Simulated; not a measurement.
**KNbO3 (cubic perovskite), scan of one atom of the cell**

Relaxed KNbO$_{3}$ (cubic perovskite):

```xyz
5
Lattice="3.9962 0.0000 0.0000 0.0000 3.9962 0.0000 0.0000 0.0000 3.9962" Properties=species:S:1:pos:R:3 pbc="T T T"
K      0.0000     0.0000     0.0000
Nb     1.9981     1.9981     1.9981
O      0.0000     1.9981     1.9981
O      1.9981     1.9981     0.0000
O      1.9981     0.0000     1.9981
```

Scan: atom 3 (O, nearest neighbour Nb at 1.998 Å; its periodic images, 4.0 Å or more away, move with it) is displaced along Cartesian [110], direction (0.707, 0.707, 0.000) in Cartesian axes, by s. The other atoms stay.

Computed with r2SCAN (plane waves to 500 eV, PAW, scalar-relativistic). k mesh 7×7×7 (Γ-centred), Fermi-Dirac smearing 0.05 eV. E stands for the smeared free energy. Compression counts positive. F∥ is the force on the atom along that direction. F⊥ is the part of the force across the line. KNbO3 is run without spin polarisation. KNbO3 was relaxed with its symmetry unable to fall. This is a high-temperature form of KNbO3. The zero of ΔE is the undisplaced structure.

| s (Å) | ΔE (meV/cell) | P (GPa) | F∥ (eV/Å) | |F⊥| (eV/Å) |
|---|---|---|---|---|
| -0.200 | 129.3 | 2.11 | 1.414 | 0.493 |
| -0.160 | 79.8 | 1.35 | 1.064 | 0.319 |
| -0.120 | 43.6 | 0.76 | 0.756 | 0.194 |
| -0.080 | 18.9 | 0.34 | 0.482 | 0.107 |
| -0.040 | 4.7 | 0.09 | 0.234 | 0.047 |
| 0.000 | 0.0 | 0.01 | 0.000 | 0.000 |
| 0.040 | 4.7 | 0.09 | -0.234 | 0.047 |
| 0.080 | 18.9 | 0.34 | -0.482 | 0.107 |
| 0.120 | 43.6 | 0.76 | -0.756 | 0.194 |
| 0.160 | 79.8 | 1.35 | -1.064 | 0.319 |
| 0.200 | 129.3 | 2.11 | -1.414 | 0.493 |

What the scan shows:

| Quantity | Value |
|---|---|
| Energy at s = 0.200 Å | 129.3 meV/cell |
| Force along the line at s = -0.200 Å | 1.41 eV/Å |
| Symmetry of the curve | even: the same for both signs |
| Shape of the curve | a single well with its minimum at or next to zero displacement |
| Force constant k = d²E/ds² at s = 0 (finite differences) | 5.80 eV/Å² |
| Harmonic estimate at the end of the scan | ½ks² = 116.0 meV/cell against the computed 129.3 meV/cell, so the well is stiffer than harmonic there |

(A displaced cell: forces are minus the slopes of the energy, force constants its curvatures, and phonons follow from these.)
